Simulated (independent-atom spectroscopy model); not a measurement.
Line intensities are computed for a thin foil, without absorption or detector efficiency. Only a fixed set of main lines is modelled (Kα, Kβ; from Sc Lℓ, Lη, Lα, Lβ1-4,6,15, Lγ1-3; from Gd Mα and Mβ, which are rough), and Siegbahn partners within 80 eV are merged at their weighted mean. Lines under 0.5 % are left out. Conditions: 200 keV beam, spectrum up to 40 keV.

Question: Which composition gives this spectrum?

```tsv
energy (keV)	relative intensity
0.743	6.9
0.760	1.7
0.851	92.5
0.868	25.5
0.940	4.9
1.120	4.7
1.155	1.8
1.282	100.0
1.317	42.3
1.384	5.9
1.582	2.1
1.649	0.79
1.806	53.2
1.872	22.8
1.943	3.2
7.472	99.1
8.265	13.4
10.532	81.9
11.724	12.0
14.142	31.1
15.832	4.9
16.085	0.63
```

In this model the signal per atom, relative to the largest, is 0.932 for the peak at 7.472, 0.940 for the peak at 1.282, 1.00 for the peak at 1.806.

A. SrNi₅As₃
B. Sr₂Ni₂As₃
C. Sr₂Ni₂As
D. SrNi₂As₂

Answer: D. Assignments: 0.743 Ni Lℓ, 0.760 Ni Lη, 0.851 Ni Lα1,2, 0.868 Ni Lβ1, 0.940 Ni Lβ3,4, 1.120 As Lℓ, 1.155 As Lη, 1.282 As Lα1,2, 1.317 As Lβ1, 1.384 As Lβ3,4, 1.582 Sr Lℓ, 1.649 Sr Lη, 1.806 Sr Lα1,2, 1.872 Sr Lβ1, 1.943 Sr Lβ3,4, 7.472 Ni Kα1,2, 8.265 Ni Kβ1,3, 10.532 As Kα1,2, 11.724 As Kβ1,3, 14.142 Sr Kα1,2, 15.832 Sr Kβ1,3, 16.085 Sr Kβ2. Intensity over signal per atom gives Ni 99.1/0.932 ≈ 110, As 100.0/0.940 ≈ 110, Sr 53.2/1.00 ≈ 53, in the ratio 2 : 2 : 1.
